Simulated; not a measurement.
Li₂MgBr₄, in the lowest among the structures calculated here: Cmmm (No. 65), oS14; a = 7.7069 Å, b = 10.8914 Å, c = 3.8229 Å, α = 90.00°, β = 90.00°, γ = 90.00°; Li 4f (0.250, 0.250, 0.500); Mg 2a (0.000, 0.000, 0.000); Br 4h (0.259, 0.500, 0.500); Br 4i (0.000, 0.244, 0.000). The numbers are results of PBEsol (plane waves to 420 eV, PAW, scalar-relativistic), not measurements. Element references, the lowest calculated here: Li (Fm-3m, not the ambient form), Mg (P6₃/mmc), Br (Cmce).

Give the formation energy of this Cmmm form of Li2MgBr4 from the elements at the level PBEsol.

-1.54 eV/atom.

Static energies, no anion corrections, no zero-point energy. Values are rounded to 0.01 eV/atom. The compounds carry no spin polarisation.
